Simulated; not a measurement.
Consider a crystal of CrAs2 in space group P4/mmm (No. 123), with Cr on 1a; As on 1b and 1c. The guess for CrAs2 was made by a generator: ordered vacancies on the cation sites of rock salt (occupants of the shared sites, in ratio, Cr: 1, vacant: 1).

The calculation used an electronic-structure code, DFT PBE, scalar-relativistic, plane waves, PAW. Cutoff 420 eV, Γ-centred mesh, Gaussian smearing, collinear spin.

Formation energies are uncorrected and refer to the elements' standard structures at the same level.

Task: Which cell and coordinates does it relax to?

Result:

Space group P4/mmm (No. 123). a = 3.482 Å, b = 3.482 Å, c = 4.683 Å, α = 90.00°, β = 90.00°, γ = 90.00°
```
atom  site  symmetry       x       y       z
  Cr    1a     4/mmm  0.0000  0.0000  0.0000
  As    1b     4/mmm  0.0000  0.0000  0.5000
  As    1c     4/mmm  0.5000  0.5000  0.0000
```

Cr is surrounded by 6 As at 2.34–2.46 Å; As on its first site has 2 Cr at 2.34 Å; As on its second site has 4 Cr at 2.46 Å. Another local minimum with the same sites may exist.

Task: Where does its energy lie, and is it a metal?

Result: The energy over the elements is +0.29 eV/atom and the gap on the 14×14×10 mesh of the 3-atom cell is 0 eV (a metal). The net moment per atom is 0.44 μB and the moment by site is Cr 1.4 μB. A positive value: parting into the elements would lower its energy.

The last run used collinear spin and Gaussian smearing of 0.10 eV. The reference form of As is held partly by dispersion forces, which this level lacks. The magnetic state reached may not be the lowest. Symmetry constrained the relaxation, so the result can be a saddle point. Site moments count only spheres around the atoms; the net moment includes the space between them.

Wall time of the runs with 3 atoms in the input, where recorded: PBE single point, 6.2 s; PBE cell relaxation (3 runs), 15 s to 2.2 min each. They ran on one thread of Intel Xeon Platinum 8375C (Ice Lake). Launch command: `dft run input.yaml --threads 1 --pin off --max-ram 2048MiB --backend cpu --events-out ev --progress --plain --runs-dir out`. Each time covers all that its run computed. The hosts were shared, and the program was a development build.
